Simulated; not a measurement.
TiPbO$_{3}$:
```yaml
crystal:
  lattice:
    - [3.83884, 0.00000, 0.00000]
    - [0.00000, 3.83884, 0.00000]
    - [0.00000, 0.00000, 4.78169]
  atoms:
    - { symbol: Pb, position: [0.00000, 0.00000, 0.95738] }
    - { symbol: Ti, position: [0.50000, 0.50000, 0.51633] }
    - { symbol: O, position: [0.50000, 0.50000, 0.15244] }
    - { symbol: O, position: [0.50000, 0.00000, 0.62752] }
    - { symbol: O, position: [0.00000, 0.50000, 0.62752] }
```

Tensor components refer to the Cartesian frame of this cell.

Q: Give the proper piezoelectric stress tensor with relaxed ions from plane-wave PAW PBE.

A: In C/m², rows x, y, z, Voigt columns; mesh uncertainty up to 0.01.
```
 0.00   0.00   0.00   0.00  -2.82   0.00
 0.00   0.00   0.00  -2.82   0.00   0.00
-1.65  -1.65  -2.06   0.00   0.00   0.00
```

The elastic tensor of the same run (GPa):

```
 171  79.4  44.8   0.0   0.0   0.0
79.4   171  44.8   0.0   0.0   0.0
44.8  44.8  45.8   0.0   0.0   0.0
 0.0   0.0   0.0  32.7   0.0   0.0
 0.0   0.0   0.0   0.0  32.7   0.0
 0.0   0.0   0.0   0.0   0.0  86.8
```

Q: Convert to strain constants d = e·S.

A: In pC/N:
```
  0.0    0.0    0.0    0.0  -86.2    0.0
  0.0    0.0    0.0  -86.2    0.0    0.0
  2.3    2.3  -49.5    0.0    0.0    0.0
```

Space group P4mm. Its axis ratio c/a = 1.25 departs by over 6 % from that of the usual cell of this phase: another minimum, or an error of the functional. The PBE relaxation kept the symmetry of its start; phonons on a q-mesh show no instability. No spin polarisation was allowed. Scalar-relativistic: spin–orbit coupling is off unless named, which matters more the heavier the elements.

Potentials: the later of the program's two PAW sets.
